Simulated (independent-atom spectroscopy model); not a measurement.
**Hg₄I₇: ion backscattering**

Material: Hg₄I₇, density 4.713 g/cm³ (from a DFT-relaxed cell). Simulated ion backscattering from a thin film (Rutherford cross sections with L'Ecuyer screening, mean atomic weights, no energy loss or resonances); ideal resolution, and atoms about as light as the ion give no peak.

Input settings:

```yaml
task: "rbs"
elements: ["Hg", "I"]
counts: [4, 7]
density: 4.713   # g/cm^3
ion: "He"
ion_energy: 2.0   # MeV
scattering_angle: 170   # deg
```

Conditions: 2 MeV ⁴He ions, scattering angle 170°.

| energy (keV) | assignment | relative intensity | kinematic factor | cross section (b/sr) |
| --- | --- | --- | --- | --- |
| 1765 | I | 77.3 | 0.8823 | 3.65 |
| 1848 | Hg | 100.0 | 0.9238 | 8.27 |

Q: How do the shares of the listed intensity compare with the atomic fractions?

A: Hg: 56.4 % of the intensity, 36.4 % of the atoms; I: 43.6 % of the intensity, 63.6 % of the atoms. The Rutherford cross section grows roughly as Z².
